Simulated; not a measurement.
## ZrRe2 under compression: one row to predict

The structure comes from a generated guess, relaxed at this level; another structure or a mixture of phases may lie lower.

The calculation used DFT PBE, scalar-relativistic, plane waves, PAW. The final run on the 6-atom cell used 420 eV, a Γ-centred 8×8×8 mesh, 0.10 eV smearing and no spin polarisation.

```yaml
crystal:
  lattice:
    - [0.00000, 3.74918, 3.74918]
    - [3.74918, 0.00000, 3.74918]
    - [3.74918, 3.74918, 0.00000]
  atoms:
    - { symbol: Zr, position: [0.25000, 0.25000, 0.25000] }
    - { symbol: Zr, position: [0.00000, 0.00000, 0.00000] }
    - { symbol: Re, position: [0.62500, 0.62500, 0.12500] }
    - { symbol: Re, position: [0.62500, 0.12500, 0.62500] }
    - { symbol: Re, position: [0.12500, 0.62500, 0.62500] }
    - { symbol: Re, position: [0.62500, 0.62500, 0.62500] }
```

The cell was set to several volumes, with shape and atoms relaxed at each where symmetry leaves them free. Pressure is positive in compression, and energies count from the lowest row. No row has a gap on its mesh.

```
row  V (Å³/atom)  P (GPa)  ΔE (meV/atom)
  1       15.459    41.62          245.0
  2       15.986        ?              ?
  3       16.513    17.60           54.6
  4       17.040     8.11           12.9
  5       17.567    -0.01            0.0
  6       18.094    -6.95           11.9
  7       18.621   -12.87           44.8
  8       19.323   -19.44          116.3
```

**Question.** Find B = −V·ΔP/ΔV from rows 4 and 6 and from rows 1 and 3, and from the two its slope B′ and its value B0 at zero pressure.

**Answer.** Rows 4 and 6 give −(17.040 + 18.094)/2 × (-6.95 − (8.11))/(18.094 − 17.040) = 251.0 GPa at a mean pressure of 0.58 GPa. Rows 1 and 3 give −(15.459 + 16.513)/2 × (17.60 − (41.62))/(16.513 − 15.459) = 364.3 GPa at a mean pressure of 29.61 GPa. So B′ = (364.3 − 251.0)/(29.61 − (0.58)) = 3.90 and B0 = 251.0 − 3.90 × (0.58) = 248.7 GPa. A third-order Birch–Murnaghan fit to all the energies gives B0 = 249.6 GPa and B′ = 4.2.

**Question.** Estimate the pressure and energy of row 2.

**Answer.** From row 5, V0 = 17.567 × (1 + (-0.01)/248.7) = 17.566 Å³/atom. Murnaghan's form P = (B0/B′)·[(V0/V)^B′ − 1] gives (248.7/3.90) × [(17.566/15.986)^3.90 − 1] = 28.33 GPa; the computed pressure is 28.68 GPa, so the estimate is off by -0.35 GPa. The work of compression from row 3, with the mean of the two pressures, gives ΔE = 54.6 + (28.33 + 17.60)/2 × (16.513 − 15.986)/160.2 × 1000 = 130.1 meV/atom (1 eV/Å³ = 160.2 GPa); the computed value is 130.1 meV/atom.

Spin–orbit coupling, which can matter for Re, is left out. All volumes keep the k mesh of the relaxed cell. A later test with randomly moved atoms came back to the same energy, though modes that don't fit the test's cell weren't probed.

Wall times with 6 atoms in the input, where recorded: PBE single point (7 runs), 3.1 to 3.7 s each; PBE cell relaxation (2 runs), 5.7 to 18 s each. They ran on one thread of AMD EPYC 9R14 (Zen 4). Launch command: `dft run input.yaml --threads 1 --pin off --max-ram 2560MiB --backend cpu --events-out ev --progress --plain --runs-dir out`. The times give a sense of scale, and aren't a controlled comparison. The hosts were shared, and the program was a development build.
